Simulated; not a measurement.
**Co2W3 and its competing phases**

Theory: DFT PBE, scalar-relativistic, plane waves, PAW. Settings: cutoff 420 eV, Γ-centred meshes spaced at most about 0.3 Å⁻¹, and about 0.25 Å⁻¹ or finer for metals (2π included), Gaussian smearing. Spin is collinear.

Energies over the elements count from the elements' standard structures at the same level, with no fitted energy shifts.

These are static total energies at zero pressure. These runs have no spin–orbit coupling, which can matter for W. Another magnetic order may lie lower.

The competitors are the elements and 3 reference phases of this chemical system (from databases or known types: Co3W, CoW, CoW3), relaxed at the same level; some compounds that the Crystallography Open Database lists (Co7W6) aren't among them, so the margin is a lower bound.

The candidate was reached from: Co and W ordered on hcp sites.

```cif
data_structure
_symmetry_space_group_name_H-M 'P 1'
_symmetry_Int_Tables_number 1
_cell_length_a 2.7376
_cell_length_b 2.7376
_cell_length_c 21.7733
_cell_angle_alpha 90.000
_cell_angle_beta 90.000
_cell_angle_gamma 120.000
_cell_volume 141.32
loop_
_atom_site_label
_atom_site_type_symbol
_atom_site_fract_x
_atom_site_fract_y
_atom_site_fract_z
_atom_site_occupancy
Co1 Co 0.66667 0.33333 0.90354 1
Co2 Co 0.66667 0.33333 0.09646 1
Co3 Co 0.66667 0.33333 0.28928 1
Co4 Co 0.66667 0.33333 0.71072 1
W1 W 0.33333 0.66667 0.80703 1
W2 W 0.33333 0.66667 0.00000 1
W3 W 0.33333 0.66667 0.19297 1
W4 W 0.33333 0.66667 0.38555 1
W5 W 0.33333 0.66667 0.61445 1
W6 W 0.66667 0.33333 0.50000 1
```

Problem. Into what would it decompose?

Solution. Its formation energy is 0.284 eV/atom. The lowest competing mixture at this composition is this:

```csv
phase,space group,source,share of atoms,ΔE_f (eV/atom)
W,-,element,0.4667,0.000
Co3W,P6_3/mmc (No. 194),COD,0.5333,-0.090
```

The mixture lies at -0.048 eV/atom, and the candidate lies at least 0.33 eV/atom above it. The candidate matches no cell in the subsets of the Crystallography Open Database and the Materials Project at hand. The margin is far too high for a likely synthesis. It carries parallel moments up to 0.5 μB.
